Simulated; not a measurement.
Ce (fcc (Cu type), Fm-3m) at seven volumes, r²SCAN in a plane-wave PAW code, scaled uniformly. One row is withheld.

```
V (Å³/atom)  P (GPa)
-----------  -------
23.049          5.10
23.809          3.07
24.569          1.40
25.329          0.00
26.089         -1.17
26.849         -2.18
27.609             ?
```

Task: Fit the shown pressures and predict the withheld one.

Result: P = (3/2)B₀(x^(7/2) − x^(5/2))[1 + (3/4)(B′ − 4)(x − 1)] with x = (V₀/V)^(2/3). Least squares on the six rows gives V₀ = 25.326 Å³/atom, B₀ = 42.9 GPa, B′ = 4.91. At V = 27.609, x = 0.9441 and P = -3.00 GPa. The run itself gave -3.04 GPa.

The r²SCAN relaxation kept the symmetry of its start. The workflow began spin-polarised and lost its moments. The volume lies over 15 % below that of the usual cell of this phase: another minimum, or an error of the functional. The 4f shell is in the valence. No Hubbard U is applied. Spin–orbit coupling is left out wherever it is not named.

Potentials: the later of the program's two PAW sets.
